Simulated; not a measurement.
**LuGePd, a cell with some sites substituted**

```
CELL_PARAMETERS angstrom
6.80728 -0.09161 0.10490
-0.05734 4.20351 -0.02422
0.11669 -0.04304 7.54878
ATOMIC_POSITIONS crystal
Ge 0.79334 0.22655 0.61152
Ge 0.75497 0.68901 0.12313
Ge 0.27321 0.25307 0.87425
Ge 0.19445 0.69800 0.37741
Pd 0.18758 0.27114 0.57821
Pd 0.38108 0.74585 0.05351
Pd 0.64185 0.20995 0.94688
Pd 0.83824 0.70659 0.40883
Lu 0.51129 0.21661 0.30607
Lu 0.00214 0.80237 0.78436
Lu 0.00929 0.24357 0.19927
Lu 0.55177 0.73867 0.70286
```

Level: RPBE, no spin polarisation; 420 eV; 3×4×3 (shifted by 0.5, 0, 0.5 steps) mesh; gaussian occupations (width 0.1796 eV); the program, fixed geometry.

Q: What do density and ELF say about some of the short contacts?

A: Ge–Pd at 2.25 Å: least valence density 0.67 e/Å³ and ELF 0.39 there. Ge–Lu at 2.64 Å: least valence density 0.33 e/Å³ and ELF 0.25 there. Pd–Pd at 2.71 Å: least valence density 0.34 e/Å³ and ELF 0.22 there. These are pseudo-fields; inside the PAW spheres they differ from the all-electron ones.

Q: Is the cell too large or too small?

A: The pressure is 15.3 GPa (compression positive), so with the atoms held at these fractions the cell would first expand; the forces are large, so a full relaxation may end otherwise. The principal stresses 10.7, 16.4, 18.9 GPa differ, so its shape would change too.

Q: What happens at the Fermi level?

A: It is a metal, with about 7.2 states/eV a cell as the mean within 0.25 eV of the Fermi level, mostly Lu d (38 %), Ge p (33 %) and Pd d (21 %).

Q: Where is the largest force?

A: The largest is on Ge2: 3.98 eV/Å, components (-1.38, 1.59, -3.38). It makes 154° with the line to a nearest neighbour, Pd8 at 2.25 Å, pointing away from it.

Origin: a cell with some sites substituted, so it need not be a known compound. Caveats: the k mesh is coarse if the cell is a metal; atoms or cell far from equilibrium; wide smearing; forces of this functional can be a tenth off on these datasets.

Run time: the run behind this (12 atoms in its input) took 2.1 min on 2 threads (processor not recorded). The program was a development build.
